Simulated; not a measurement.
Input:

NaF in space group P6_3/mmc (No. 194; Na on 2d, F on 2c), a = 3.8684 Å, b = 3.8684 Å, c = 4.5524 Å, α = 90.00°, β = 90.00°, γ = 120.00°.

This is the r²SCAN-relaxed structure.

Task: All from DFT-r²SCAN with PAW potentials, unless another level is named. Predict the Bader charges.

Result: Na +0.89, F -0.89 e.

The start of the workflow was typed in or built on a structure type; neither database checked (COD, Materials Project) lists it. It is not the phase usual at ambient conditions (space group No. 225). The cell was relaxed with r²SCAN under the symmetry of its start; whether a distortion lowers the energy is not shown.

Potentials: the later of the program's two PAW sets.
